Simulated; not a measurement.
Input:

Input:
```yaml
crystal:
  lattice:
    - [3.1732603423, 0.0, 0.0]
    - [0.0, 3.1732603423, 0.0]
    - [0.0, 0.0, 3.1732603423]
  atoms:
    - { symbol: Ta, position: [0.5, 0.5, 0.5] }
    - { symbol: Ru, position: [0.0, 0.0, 0.0] }
kpoints:
  mp_grid: { grid: [13, 13, 13] }
basis: { xc_grid: 2 }
hamiltonian:
  xc: pbe
  pseudopotentials: { kind: paw }
scf:
  occupations: { method: gaussian, width: 0.1 }
checkpoint: { read: metal.run }
output: { write_density: true, elf: true, volumetric_format: npy }
```

Output (shortened):

```
Pseudopotential: Ta, paw, valence charge 13
Pseudopotential: Ru, paw, valence charge 16
Functional definition: PBE
Crystal: 2 atoms, lattice volume = 31.953 Å³
Basis set: ecut = 420 eV, 619 PW (Γ), exchange–correlation on 48×48×48 points (8 copies of the dense FFT grid, shifted against one another)
Bands: 23, of which v1, the nominal top of the filled ones, is band 15 counted from 1 (14 counted from 0)
Symmetry: 48 space group operations
Space group: Pm-3m (ITA 221), of the structure as read, at distance tolerance 3.2e-5 Å
k-points: 84 of 2197
Stability of the state it starts from, as read at its close in the unpolarized treatment …
iter 1 solved again at ethr=7.95e-9 eV; its pass at ethr=3.10e-3 eV (dr2=2.30e-6 eV) is discarded
SCF iter   1: F=—  HF=-15811.493199 eV  |F-HF|=—  |Δ(HF+E_count)|=         —  Δρ=4.91e-7  dr2=8.85e-11  ethr=7.95e-9  ⟨swp⟩=3.2  Hψ=14433  notcnv=0
preconditioner: auto → none
SCF iter   2: F=-15811.493199 eV  HF=-15811.493199 eV  |F-HF|=6.91e-11  |Δ(HF+E_count)|=   1.18e-9  Δρ=6.27e-7  dr2=1.02e-10  ethr=1.00e-12  ⟨swp⟩=5.4  Hψ=6357  notcnv=0
SCF 1 converged in 2 iterations: F = -15811.493199 eV  dr2 = 1.02e-10
SCF converged after 2 iterations
Free energy (F): -15811.493199 eV
Harris-Foulkes:  -15811.493199 eV  (|F-HF|=6.91e-11)
Internal energy: -15811.476237 eV  (E = F + TS)
E sigma→0 (E₀):  -15811.484718 eV
Entropy (-TS):   -0.016962 eV (-8.481 meV/atom)
Fermi energy:    21.441242 eV
--- Per-component energies (eV) ---
  E_band       = -178.494432
  E_kinetic    = 880.033500
  E_local      = -1941.343675  (includes V_loc(G=0)·N_el)
  E_nonlocal   = 357.478242
  E_hartree    = 651.752989
  E_xc         = -409.124770
  E_vxc        = -443.389151  (∫ρ·V_xc dr)
  E_paw        = -11857.392997  (= ΣΔE_a)
  E_vpaw       = -334.779720  (= ΣTr[D̂ρ^β])
  E_aug_tail   = -0.000021  (compensation charges beyond the density's cutoff)
  E_ewald      = -3492.879507
  E_smearing   = -0.016962  (= −TS)
  E_closure    = 0.000000  (closes the sum)
  Σ components = -15811.493199   (vs F -15811.493199, Δ=0.00e0)
  [band-id]    e_kinetic+e_local+e_nonlocal+2·e_hartree+e_vxc+e_vpaw+e_augmentation_tail = -178.494846   (vs E_band -178.494432, Δ=-4.14e-4)
--- Band table (eV; the first three rows and the last of 84) ---
  k-point 0: bands = ["-51.7614", "-47.2088", "-21.7426", "-21.7426", "-21.7426", "-13.5600", "-13.5600", "-13.5600", "12.5723", "15.5080", "15.5080", "19.0368", "19.0368", "19.0368", "22.4194", "22.4194", "25.4791", "25.4791", "25.4791", "29.4195", …
  k-point 1: bands = ["-51.7609", "-47.2083", "-21.7481", "-21.7416", "-21.7416", "-13.5797", "-13.5600", "-13.5600", "12.7043", "15.5739", "15.6087", "19.0247", "19.0247", "19.0800", "22.2660", "22.4734", "25.0280", "25.0280", "25.3875", "28.9942", …
  k-point 2: bands = ["-51.7594", "-47.2068", "-21.7631", "-21.7387", "-21.7387", "-13.6338", "-13.5601", "-13.5601", "13.0888", "15.7697", "15.8897", "18.9967", "18.9967", "19.2054", "21.8362", "22.6164", "24.1171", "24.1171", "25.1306", "27.9939", …
  k-point 83: bands = ["-51.7385", "-47.1739", "-21.8204", "-21.8195", "-21.8195", "-13.8290", "-13.8290", "-13.8269", "17.4570", "17.6163", "17.6163", "18.4745", "18.4745", "18.5194", "21.1841", "21.1841", "25.5654", "25.5654", "28.6450", "28.9953", …
```

Cost: very roughly 5 core-seconds on shared cores.

The workflow started from a Materials Project entry (that database holds measured and hypothetical structures alike); the Crystallography Open Database files this formula in space group No. 221, but the cells were not matched. Whether it is the stable phase at ambient conditions was not checked. The PBE relaxation kept the symmetry of its start. At this level the phase is mechanically unstable. No spin polarisation was allowed. Scalar-relativistic: spin–orbit coupling is off unless named, which matters more the heavier the elements.

Potentials: the later of the program's two PAW sets.

The program is a plane-wave DFT code.
